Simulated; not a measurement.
V$_{2}$CdO$_{6}$:
Space group C2/m (No. 12); a = 10.077 Å, b = 3.572 Å, c = 7.105 Å, α = γ = 90.00°, β = 101.58°

```csv
atom,site,symmetry,x,y,z
V,4i,m,0.2417,0.0000,0.1768
Cd,2c,2/m,0.5000,0.5000,0.5000
O,4i,m,0.0971,0.0000,0.2464
O,4i,m,0.2588,0.5000,0.1045
O,4i,m,0.3684,0.0000,0.3718
```
(The calculation used a cell of 9 atoms; values per cell refer to that cell.)

Relaxed with PBEsol. PBEsol (plane waves, PAW) gives a gap of 2.54 eV.

Task: What gap does HSE06 give on the same cell (PAW)?

Result: 4.10 eV, 1.56 eV more. The hybrid was solved on a coarser mesh and at special points; its gap is the smallest among all of these.

```json
[
 {"k": "Γ", "v1 PBEsol": "-0.10", "c1 PBEsol": "2.71", "v1 HSE06": "-0.14", "c1 HSE06": "4.29"},
 {"k": "Y2", "v1 PBEsol": "-0.18", "c1 PBEsol": "3.13", "v1 HSE06": "-0.23", "c1 HSE06": "4.71"},
 {"k": "A", "v1 PBEsol": "-0.06", "c1 PBEsol": "2.90", "v1 HSE06": "…", "c1 HSE06": "…"},
 {"k": "M2", "v1 PBEsol": "-0.20", "c1 PBEsol": "2.91", "v1 HSE06": "…", "c1 HSE06": "…"},
 {"k": "V2", "v1 PBEsol": "0.00", "c1 PBEsol": "2.54", "v1 HSE06": "0.00", "c1 HSE06": "4.10"},
 {"k": "L2", "v1 PBEsol": "-0.12", "c1 PBEsol": "2.73", "v1 HSE06": "…", "c1 HSE06": "…"},
 {"k": "C", "v1 PBEsol": "-0.10", "c1 PBEsol": "2.58", "v1 HSE06": "-0.10", "c1 HSE06": "4.14"},
 {"k": "D", "v1 PBEsol": "-0.19", "c1 PBEsol": "2.67", "v1 HSE06": "…", "c1 HSE06": "…"}
]
```

Task: Top valence (v1) and lowest conduction level (c1) in eV from each method's valence maximum (which need not be a listed point): supply the withheld HSE06 values.

Result: 
- D, v1 HSE06: -0.20
- D, c1 HSE06: 4.25
- L2, v1 HSE06: -0.12
- L2, c1 HSE06: 4.32
- M2, v1 HSE06: -0.25
- M2, c1 HSE06: 4.51
- A, v1 HSE06: -0.09
- A, c1 HSE06: 4.49

Cost on shared cores: the PBEsol run (SCF on a 8×8×4 mesh, then bands and DOS) around 3 core-minutes (rough), the HSE06 run (SCF on 5×5×3, then a few points) roughly 13 core-minutes; the tasks are unlike.

The first step of the workflow began from a Materials Project structure, measured or hypothetical; the Crystallography Open Database files this formula in space group No. 12, but the cells were not matched. Its standing as an ambient phase is unchecked. The PBEsol relaxation kept the symmetry of its start; whether a distortion lowers the energy is not shown. No spin polarisation was allowed. No Hubbard U is applied. Spin–orbit coupling is left out wherever it is not named.

Potentials: the later of the program's two PAW sets.
